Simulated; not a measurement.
InGaP2:
```cif
data_Ga3In3P6
_chemical_formula_sum 'In3 Ga3 P6'
_space_group_name_H-M_alt 'R3m :H'
_space_group_IT_number 160
_space_group_name_Hall 'R 3 -2"'
_cell_length_a 3.96396
_cell_length_b 3.96396
_cell_length_c 19.51229
_cell_angle_alpha 90.000
_cell_angle_beta 90.000
_cell_angle_gamma 120.000
loop_
_atom_site_label
_atom_site_type_symbol
_atom_site_symmetry_multiplicity
_atom_site_Wyckoff_symbol
_atom_site_fract_x
_atom_site_fract_y
_atom_site_fract_z
_atom_site_occupancy
In1 In 3 a 0.00000 0.00000 0.49924 1
Ga1 Ga 3 a 0.00000 0.00000 0.99998 1
P1 P 3 a 0.00000 0.00000 0.88069 1
P2 P 3 a 0.00000 0.00000 0.37010 1
```
(The calculation used a cell of 4 atoms; values per cell refer to that cell.)

Relaxed with LDA.

Decompose the optical modes at the zone centre into irreducible representations, and say which are infrared and Raman allowed.

Point group 3m: Γ_opt = 3A1 + 3E. Infrared: A1, E. Raman: A1, E.

Assign frequencies (DFPT, LDA in a plane-wave PAW code; without the LO–TO term).

E 63, A1 198, E 322, A1 331, E 332, A1 360 cm⁻¹.

The workflow started from a Materials Project entry (that database holds measured and hypothetical structures alike); the Crystallography Open Database copy checked does not list it. With In and Ga taken as one species the cell has the higher symmetry F-43m, so it may be an ordered model of a mixed-site phase. Its standing as an ambient phase is unchecked. Symmetry was held in the LDA relaxation; of distortions, only those at the zone centre were tested. Scalar-relativistic: spin–orbit coupling is off unless named, which matters more the heavier the elements.

Potentials: the later of the program's two PAW sets.
